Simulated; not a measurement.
Density of states of a SiPbC cell (elements on a diamond lattice, relaxed), per eV and atom, broadened by Gaussian smearing of width 0.1 eV and averaged over bins of 0.2 eV, from 8 eV under the Fermi level at most up to where the solved bands end.

Method: DFT PBE, scalar-relativistic, plane waves, PAW.

Plane waves to 420 eV, a k mesh through Γ of 5×5×4 on the computed 24-atom cell and Gaussian smearing (0.10 eV); no spin polarisation.

```yaml
crystal:
  lattice:
    - [-5.77855, -5.73219, 0.11824]
    - [-0.24962, 5.86357, 6.06646]
    - [-4.96989, 5.04177, -4.99505]
  atoms:
    - { symbol: C, position: [0.88243, 0.31853, 0.70526] }
    - { symbol: C, position: [0.00810, 0.24031, 0.38374] }
    - { symbol: C, position: [0.33799, 0.29513, 0.92119] }
    - { symbol: C, position: [0.72140, 0.59870, 0.71188] }
    - { symbol: C, position: [0.43375, 0.22869, 0.85075] }
    - { symbol: C, position: [0.83121, 0.25910, 0.85805] }
    - { symbol: C, position: [0.23775, 0.36127, 0.98521] }
    - { symbol: C, position: [0.66270, 0.70545, 0.75747] }
    - { symbol: Si, position: [0.59209, 0.15209, 0.93479] }
    - { symbol: Si, position: [0.98676, 0.24309, 0.01341] }
    - { symbol: Si, position: [0.24980, 0.97621, 0.27565] }
    - { symbol: Si, position: [0.83042, 0.48632, 0.60043] }
    - { symbol: Si, position: [0.99463, 0.20626, 0.59244] }
    - { symbol: Si, position: [0.90697, 0.33987, 0.24459] }
    - { symbol: Si, position: [0.56877, 0.11445, 0.20749] }
    - { symbol: Si, position: [0.03025, 0.08538, 0.24067] }
    - { symbol: Pb, position: [0.00852, 0.92334, 0.79834] }
    - { symbol: Pb, position: [0.36014, 0.22845, 0.57914] }
    - { symbol: Pb, position: [0.65426, 0.47418, 0.30985] }
    - { symbol: Pb, position: [0.44003, 0.79661, 0.84024] }
    - { symbol: Pb, position: [0.69489, 0.91333, 0.39600] }
    - { symbol: Pb, position: [0.34786, 0.60699, 0.16572] }
    - { symbol: Pb, position: [0.01443, 0.68646, 0.09176] }
    - { symbol: Pb, position: [0.19408, 0.76006, 0.54282] }
```

| E − E_F (eV) | total | C 2p | Pb 6p | Si 3p | Pb 6s |
| --- | --- | --- | --- | --- | --- |
| -7.95 | 0.266 | 0.053 | 0.014 | 0.034 | 0.111 |
| -7.75 | 0.248 | 0.051 | 0.016 | 0.031 | 0.103 |
| -7.55 | 0.388 | 0.079 | 0.024 | 0.049 | 0.170 |
| -7.35 | 0.396 | 0.090 | 0.023 | 0.055 | 0.153 |
| -7.15 | 0.294 | 0.071 | 0.016 | 0.044 | 0.104 |
| -6.95 | 0.239 | 0.061 | 0.011 | 0.040 | 0.073 |
| -6.75 | 0.158 | 0.040 | 0.007 | 0.031 | 0.039 |
| -6.55 | 0.083 | 0.029 | 0.003 | 0.019 | 0.012 |
| -6.35 | 0.306 | 0.129 | 0.012 | 0.081 | 0.032 |
| -6.15 | 0.217 | 0.096 | 0.008 | 0.053 | 0.020 |
| -5.95 | 0.265 | 0.117 | 0.013 | 0.061 | 0.017 |
| -5.75 | 0.173 | 0.067 | 0.011 | 0.044 | 0.012 |
| -5.55 | 0.203 | 0.065 | 0.017 | 0.054 | 0.016 |
| -5.35 | 0.077 | 0.030 | 0.007 | 0.019 | 0.006 |
| -5.15 | 0.261 | 0.149 | 0.024 | 0.050 | 0.010 |
| -4.95 | 0.392 | 0.213 | 0.046 | 0.077 | 0.017 |
| -4.75 | 0.371 | 0.192 | 0.046 | 0.077 | 0.018 |
| -4.55 | 0.348 | 0.172 | 0.048 | 0.069 | 0.021 |
| -4.35 | 0.374 | 0.154 | 0.067 | 0.085 | 0.023 |
| -4.15 | 0.377 | 0.147 | 0.068 | 0.096 | 0.023 |
| -3.95 | 0.379 | 0.146 | 0.063 | 0.110 | 0.023 |
| -3.75 | 0.526 | 0.228 | 0.087 | 0.136 | 0.031 |
| -3.55 | 0.576 | 0.254 | 0.093 | 0.146 | 0.037 |
| -3.35 | 0.415 | 0.184 | 0.063 | 0.112 | 0.025 |
| -3.15 | 0.363 | 0.133 | 0.072 | 0.108 | 0.017 |
| -2.95 | 0.292 | 0.089 | 0.069 | 0.091 | 0.014 |
| -2.75 | 0.397 | 0.112 | 0.105 | 0.129 | 0.015 |
| -2.55 | 0.419 | 0.115 | 0.114 | 0.140 | 0.016 |
| -2.35 | 0.483 | 0.134 | 0.131 | 0.161 | 0.019 |
| -2.15 | 0.471 | 0.123 | 0.138 | 0.156 | 0.020 |
| -1.95 | 0.421 | 0.106 | 0.136 | 0.134 | 0.017 |
| -1.75 | 0.435 | 0.092 | 0.162 | 0.138 | 0.016 |
| -1.55 | 0.420 | 0.090 | 0.155 | 0.130 | 0.018 |
| -1.35 | 0.400 | 0.094 | 0.146 | 0.115 | 0.019 |
| -1.15 | 0.394 | 0.093 | 0.152 | 0.101 | 0.021 |
| -0.95 | 0.442 | 0.096 | 0.184 | 0.108 | 0.023 |
| -0.75 | 0.369 | 0.076 | 0.165 | 0.083 | 0.018 |
| -0.55 | 0.370 | 0.072 | 0.169 | 0.082 | 0.018 |
| -0.35 | 0.346 | 0.060 | 0.157 | 0.083 | 0.017 |
| -0.15 | 0.286 | 0.053 | 0.121 | 0.072 | 0.014 |
| 0.05 | 0.283 | 0.048 | 0.120 | 0.070 | 0.015 |
| 0.25 | 0.248 | 0.040 | 0.104 | 0.062 | 0.014 |
| 0.45 | 0.294 | 0.048 | 0.135 | 0.066 | 0.014 |
| 0.65 | 0.322 | 0.060 | 0.141 | 0.072 | 0.013 |
| 0.85 | 0.363 | 0.064 | 0.157 | 0.082 | 0.016 |
| 1.05 | 0.423 | 0.074 | 0.185 | 0.087 | 0.018 |
| 1.25 | 0.388 | 0.066 | 0.169 | 0.078 | 0.017 |
| 1.45 | 0.432 | 0.068 | 0.183 | 0.094 | 0.019 |
| 1.65 | 0.511 | 0.079 | 0.223 | 0.107 | 0.019 |

The columns after the total are the largest Löwdin projections on the valence shells of the potentials, so they needn't add up, and the weight of a shell that a potential lacks goes to other orbitals. The cell has no gap on the mesh.

The relaxation stopped before its thresholds.

Spin-orbit coupling is left out, which matters for the bands of heavy elements.

Cost: 2 runs of about 51 core-minutes in all (earlier runs that led there not counted), on AMD EPYC 7R43 (Zen 3) (shared hosts).